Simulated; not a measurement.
How the vibrations of NbH2 change with volume

The calculation used an electronic-structure code, DFT PBE, scalar-relativistic, plane waves, PAW. Settings: 420 eV plane-wave cutoff, Γ-centred 16×16×16 mesh, Fermi-Dirac smearing of 0.15 eV. No spin polarisation. Phonons by linear response, acoustic sum rule imposed.

The cell, relaxed at this level:
```
CELL_PARAMETERS angstrom
0.00000 2.28140 2.28140
2.28140 0.00000 2.28140
2.28140 2.28140 0.00000
ATOMIC_POSITIONS crystal
Nb 0.00000 0.00000 0.00000
H 0.25000 0.25000 0.25000
H 0.75000 0.75000 0.75000
```

In a metal, frequencies depend on the k mesh and the smearing, soft modes most.

Linear response on a 4×4×4 q mesh; q in fractions of the reciprocal vectors.

Question: Give the frequencies (cm⁻¹) at the three volumes and the mode Grüneisen parameters.

Answer:
```csv
q,0.98 V,V,1.02 V,γ,degeneracy
0.00 0.00 0.00,1092,1058,1024,1.61,3
0.00 0.00 0.00,1288,1258,1229,1.17,3
0.00 0.00 0.25,91,90,89,0.51,2
0.00 0.00 0.25,170,165,159,1.72,1
0.00 0.00 0.25,1116,1083,1050,1.53,2
0.00 0.00 0.25,1207,1175,1144,1.34,1
0.00 0.00 0.25,1297,1265,1235,1.22,1
0.00 0.00 0.25,1308,1277,1247,1.18,2
0.00 0.00 -0.50,140,138,135,0.78,2
0.00 0.00 -0.50,194,185,176,2.48,1
0.00 0.00 -0.50,1165,1133,1101,1.40,2
0.00 0.00 -0.50,1264,1233,1203,1.25,1
0.00 0.00 -0.50,1294,1263,1232,1.23,2
0.00 0.00 -0.50,1301,1269,1238,1.23,1
0.00 0.25 0.25,112,110,107,0.96,2
0.00 0.25 0.25,184,178,172,1.65,1
0.00 0.25 0.25,1106,1073,1041,1.52,2
0.00 0.25 0.25,1228,1197,1166,1.30,1
0.00 0.25 0.25,1276,1244,1213,1.28,1
0.00 0.25 0.25,1328,1298,1268,1.16,2
0.00 0.25 -0.50,155,152,149,1.00,1
0.00 0.25 -0.50,159,155,151,1.17,1
0.00 0.25 -0.50,206,198,190,2.04,1
0.00 0.25 -0.50,1189,1157,1126,1.36,1
0.00 0.25 -0.50,1195,1162,1131,1.39,1
0.00 0.25 -0.50,1205,1172,1141,1.36,1
0.00 0.25 -0.50,1298,1267,1236,1.21,1
0.00 0.25 -0.50,1301,1270,1240,1.20,1
0.00 0.25 -0.50,1354,1323,1293,1.15,1
0.00 0.25 -0.25,128,127,126,0.43,1
0.00 0.25 -0.25,149,145,141,1.41,1
0.00 0.25 -0.25,204,197,190,1.85,1
0.00 0.25 -0.25,1164,1130,1098,1.46,1
0.00 0.25 -0.25,1175,1143,1112,1.38,1
0.00 0.25 -0.25,1232,1200,1169,1.30,1
0.00 0.25 -0.25,1281,1249,1219,1.24,1
0.00 0.25 -0.25,1310,1280,1250,1.16,1
0.00 0.25 -0.25,1329,1297,1267,1.20,1
```

Question: What pressures hold the two strained cells, and what bulk modulus follows?

Answer: 3.73 GPa at 0.98 V and -3.37 GPa at 1.02 V, so B = −dP/d ln V ≈ 177 GPa.

Wall time of the runs, where recorded: PBE single point (2 runs, 3 atoms), 1.1 to 1.5 s each; PBE cell relaxation (3 atoms), 5.3 s; PBE phonon run (3 runs), 6.4 to 7.1 min each. They ran on 2 threads (processor not recorded). This isn't a like-for-like benchmark. The program was a development build.
